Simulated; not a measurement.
## Alloying TiSi with Pb

These are results of DFT PBEsol, scalar-relativistic, plane waves, PAW, not measurements. Settings: 420 eV cutoff, 6×6×6 k-mesh, Gaussian smearing of 0.10 eV, no spin polarisation.

The relaxed crystal:

```xyz
16
Lattice="-3.6108 0.0000 4.1252 -3.6108 0.0000 -4.1252 0.0000 -7.5873 0.0000" Properties=species:S:1:pos:R:3 pbc="T T T"
Ti   -3.6108   -3.7937    0.2094
Ti   -3.6108   -3.7937   -3.9158
Ti   -5.4161   -3.7937   -1.8532
Ti   -1.8054   -3.7937   -1.8532
Ti   -5.4161    0.0000   -1.8532
Ti   -1.8054    0.0000   -1.8532
Ti   -3.6108    0.0000    0.2094
Ti   -3.6108    0.0000   -3.9158
Si   -3.6108   -1.8968    2.2719
Si   -3.6108   -1.8968   -1.8532
Si   -3.6108   -5.6905    2.2719
Si   -3.6108   -5.6905   -1.8532
Si   -1.8054   -5.6905    0.2094
Si   -5.4161   -5.6905    0.2094
Si   -1.8054   -1.8968    0.2094
Si   -5.4161   -1.8968    0.2094
```

Pb takes some of the 8 Si sites (atoms counted from 1 in the order above); cell and atoms are relaxed within the symmetry of each ordered start. The mixing energy is per mixed site over the two end members in this structure and cell, which needn't be the stable phases, so a gain doesn't show that the mixture is stable. These are small ordered cells, not random alloys.

Spin–orbit coupling is left out, which can shift energies with elements as heavy as these.

(1) Give the relaxed cell with Pb on sites 9.

## Answers

(1)
```xyz
16
Lattice="-3.6662 0.0000 4.3118 -3.6662 0.0000 -4.3118 0.0000 -7.6102 0.0000" Properties=species:S:1:pos:R:3 pbc="T T T"
Ti   -3.6662   -3.8629    0.2309
Ti   -3.6662   -3.8629   -4.1051
Ti   -5.3899   -3.9081   -1.9371
Ti   -1.9426   -3.9081   -1.9371
Ti   -5.3899    0.1030   -1.9371
Ti   -1.9426    0.1030   -1.9371
Ti   -3.6662    0.0578    0.2309
Ti   -3.6662    0.0578   -4.1051
Pb   -3.6662   -1.9026    2.3747
Si   -3.6662   -1.9026   -1.9371
Si   -3.6662   -5.7077    2.3747
Si   -3.6662   -5.7077   -1.9371
Si   -1.8331   -5.7077    0.2188
Si   -5.4993   -5.7077    0.2188
Si   -1.8331   -1.9026    0.2188
Si   -5.4993   -1.9026    0.2188
```
Mixing energy 117.9 meV/site, space group Cmmm (65).

Cost: 5 runs of about 39 core-minutes in all, on Arm Neoverse V2 (shared hosts).